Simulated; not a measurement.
Starting cell, VN (rock salt):

```yaml
crystal:
  lattice:
    - [0.00000, 2.05846, 2.05846]
    - [2.05846, 0.00000, 2.05846]
    - [2.05846, 2.05846, 0.00000]
  atoms:
    - { symbol: N, position: [0.00000, 0.00000, 0.00000] }
    - { symbol: V, position: [0.50000, 0.50000, 0.50000] }
```

Scan: atom 2 (V, nearest neighbour N at 2.058 Å; its periodic images, 2.9 Å or more away, move with it) is displaced along Cartesian [111], direction (0.577, 0.577, 0.577) in Cartesian axes, by s. The other atoms stay.

These are PBE (plane waves to 420 eV, PAW, scalar-relativistic) values and carry that method's errors. k mesh 16×16×16 (Γ-centred), Fermi-Dirac smearing 0.05 eV. The energy includes the smearing's −TS. With partly filled bands, energies and forces of such displacements shift with the k mesh and the smearing. The PAW data are the program's earlier set. VN is run without spin polarisation. VN was relaxed with its symmetry unable to fall. ΔE is measured from the undisplaced structure. The last digit holds for this mesh only.

```tsv
s (Å)	ΔE (meV/cell)
-0.410	595.0
-0.328	366.1
-0.246	withheld
-0.164	79.8
-0.082	17.5
0.000	0.0
0.082	17.5
0.164	79.8
0.246	withheld
0.328	366.1
0.410	595.0
```

**Question.** Fit an even polynomial form (powers 2, 4, 6) to the given rows and predict ΔE at s = -0.246.

**Answer.** Least squares on the 9 given rows: ΔE = (2730)·s² + (8820)·s⁴ + (-23840)·s⁶, in meV/cell with s in Å; root-mean-square residual 0.63 meV/cell. At -0.246 the fit gives 192.2 meV/cell; the calculation gives 198.9 meV/cell, so the interpolation is off by -6.7 (-3.4 %). The quadratic term alone would give 165.2 meV/cell.

(A displaced cell: forces are minus the slopes of the energy, force constants its curvatures, and phonons follow from these.)
